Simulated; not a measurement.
Starting cell, Mg$_{2}$Sn (antifluorite type, space group Fm-3m):

```
CELL_PARAMETERS angstrom
      0.00000     3.40801     3.40801
      3.40801     0.00000     3.40801
      3.40801     3.40801     0.00000
ATOMIC_POSITIONS crystal
  Sn 0.00000 0.00000 0.00000
  Mg 0.25000 0.25000 0.25000
  Mg 0.75000 0.75000 0.75000
```

In this cell atom 1 (Sn, nearest neighbour Mg at 2.951 Å; its periodic images, 4.8 Å or more away, move with it) is moved by s along Cartesian x, unit vector (1.000, 0.000, 0.000); all other atoms and the cell stay fixed.

Method: PBE (plane waves to 420 eV, PAW, scalar-relativistic). k mesh 10×10×10 (Γ-centred), Fermi-Dirac smearing 0.05 eV. E stands for the smeared free energy. With partly filled bands, energies and forces of such displacements shift with the k mesh and the smearing. At this level the bands of Mg2Sn touch or barely overlap; measurements give the solid a gap. Mg2Sn was relaxed with its symmetry unable to fall. The PAW data are the program's earlier set. The zero of ΔE is the undisplaced structure. The last digit holds for this mesh only.

| s (Å) | ΔE (meV/cell) |
|---|---|
| -0.890 | 1461.3 |
| -0.712 | 990.0 |
| -0.534 | 578.9 |
| -0.356 | 263.7 |
| -0.178 | withheld |
| 0.000 | 0.0 |
| 0.178 | withheld |
| 0.356 | 263.7 |
| 0.534 | 578.9 |
| 0.712 | 990.0 |
| 0.890 | 1461.3 |

Problem. Fit an even polynomial form (powers 2, 4, 6) to the given rows and predict ΔE at s = -0.178.

Solution. Least squares on the 9 given rows: ΔE = (2120)·s² + (-297.4)·s⁴ + (-62.85)·s⁶, in meV/cell with s in Å; root-mean-square residual 0.08 meV/cell. At -0.178 the fit gives 66.9 meV/cell; the calculation gives 66.9 meV/cell, the same to the digits shown. The quadratic term alone would give 67.2 meV/cell.

(For displaced atoms, the force is minus the slope of the energy, and its curvature is a force constant, which sets phonon frequencies.)
